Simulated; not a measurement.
Is this BaGa₂S₂ stable against decomposition?

The calculation used an electronic-structure code, DFT PBE, scalar-relativistic, plane waves, PAW. All cells share a 420 eV cutoff and Γ-centred k meshes spaced about 0.3 Å⁻¹ or finer (0.25 for metals, 2π included). No spin polarisation.

The zero of energy is the elements' standard structures at the same level; no fitted shifts are applied.

These are static total energies at zero pressure. The reference form of S is held partly by dispersion forces, which this level lacks.

The competitors are the elements and 15 reference phases of this chemical system (from databases or known types, among them Ba2Ga2S5, Ba2GaS4, Ba2S3, Ba3Ga2S6, Ba4Ga2S7, BaGa4S7, BaS, BaS2), relaxed at the same level; some compounds that the part of the Crystallography Open Database at hand lists aren't among them, so the margin is a lower bound.

The candidate was reached from: a relaxed cell, shaken at random and relaxed again.

```
Ba Ga S
1.0
     4.49969   -3.72509    0.00000
     4.49969    3.72509    0.00000
    -2.26750    0.00000    4.08720
Ba Ga S
1 2 2
Direct
  0.94332 0.94332 0.58985
  0.56678 0.56678 0.83367
  0.44496 0.44496 0.21929
  0.01494 0.53221 0.92618
  0.53221 0.01494 0.92618
```

Q: Into what would it decompose?

A: Its formation energy is -1.053 eV/atom. The lowest competing mixture at this composition is this:

```json
{"phase": "Ga", "space group": "-", "source": "element", "share of atoms": "0.2667", "ΔE_f (eV/atom)": "-0.0013"}
{"phase": "Ba3Ga2S6", "space group": "C2/c (No. 15)", "source": "Materials Project", "share of atoms": "0.7333", "ΔE_f (eV/atom)": "-1.552"}
```

The lowest database cell of Ga (-0.0013) lies slightly below the reference, hence the non-zero entry.

The mixture lies at -1.138 eV/atom, and the candidate lies at least 85 meV/atom above it (86 meV/atom from unrounded values). The candidate matches no cell in the subsets of the Crystallography Open Database and the Materials Project at hand. Phonons aren't part of this comparison.
